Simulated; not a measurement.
Ge2H:
```xyz
6
Lattice="4.0665 0.0000 0.0000 -2.0332 3.5217 0.0000 0.0000 0.0000 41.0000" Properties=species:S:1:pos:R:3 pbc="T T F"
Ge     2.0332     1.1739    18.4776
Ge     0.0000     0.0000    19.2648
Ge     0.0000     0.0000    21.7352
Ge     0.0000     2.3478    22.5224
H      2.0332     1.1739    16.9200
H      0.0000     2.3478    24.0800
```
The layer is periodic in x and y and isolated along z.

Relaxed with PBE.

### Question
All from DFT-PBE with PAW potentials, unless another level is named. Give the electron affinity (Kohn–Sham).

### Answer
4.05 eV.

### Question
Next, the hole effective mass, in the valley at Γ?

### Answer
band 1: 0.62 mₑ; band 2: 0.041 mₑ.

### Question
Give the gap with spin–orbit coupling.

### Answer
0.50 eV.

### Question
What about the ionisation potential (Kohn–Sham)?

### Answer
4.64 eV.

### Question
And the electron effective mass, in the valley at Γ?

### Answer
0.068 mₑ.

Space group P-3m1 (diamond (111) sheet of 2 bilayers). The layer was typed in or built on a layer type; whether it exists free-standing was not checked. The PBE relaxation kept the symmetry of its start; its stability against distortions is not shown here. Spin–orbit coupling is left out wherever it is not named.

Potentials: the later of the program's two PAW sets.
